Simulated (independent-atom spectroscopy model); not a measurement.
# X-ray reflectivity of Zr / NiO / Al₂O₃

Simulated: specular X-ray reflectivity by Parratt recursion with Névot-Croce roughness and Henke factors; no beam divergence or background; θ is the grazing angle of incidence, not 2θ. Photon energy 8047.8 eV; layers from the top.

```
layer  density (g/cm³)  thickness (nm)  roughness of its top (nm)
   Zr             6.39             1.8                       0.48
  NiO             6.01            2.26                        0.6
Al₂O₃             3.95       substrate                       0.75
```

(θ (°), log₁₀ R): (0.100, -0.01), (0.150, -0.02), (0.200, -0.03), (0.250, -0.04), (0.300, -0.42), (0.350, -0.86), (0.400, -1.13), (0.450, -1.35), (0.500, -1.55), (0.550, -1.74), (0.600, -1.92), (0.650, -2.10), (0.700, -2.28), (0.750, -2.45), (0.800, -2.63), (0.850, -2.81), (0.900, -2.99), (0.950, -3.15), (1.000, -3.31), (1.050, -3.45), (1.100, -3.56), (1.150, -3.65), (1.200, -3.72), (1.250, -3.79), (1.300, -3.84), (1.350, -3.90), (1.400, -3.95), (1.450, -4.02), (1.500, -4.09), (1.550, -4.16), (1.600, -4.24), (1.650, -4.33), (1.700, -4.43), (1.750, -4.53), (1.800, -4.63), (1.850, -4.74), (1.900, -4.85), (1.950, -4.96), (2.000, -5.06), (2.050, -5.16), (2.100, -5.26), (2.150, -5.35), (2.200, -5.44), (2.250, -5.53), (2.300, -5.61), (2.350, -5.68), (2.400, -5.76), (2.450, -5.84), (2.500, -5.92), (2.550, -6.00), (2.600, -6.08), (2.650, -6.16), (2.700, -6.25), (2.750, -6.34), (2.800, -6.43), (2.850, -6.52), (2.900, -6.61), (2.950, -6.70), (3.000, -6.79), (3.050, -6.88)

The reflectivity stays below one half from 0.3° on. Away from its ends the grid shows no minima deeper than 0.02 in log₁₀ R, and log₁₀ R is -6.9 at 3.05°.
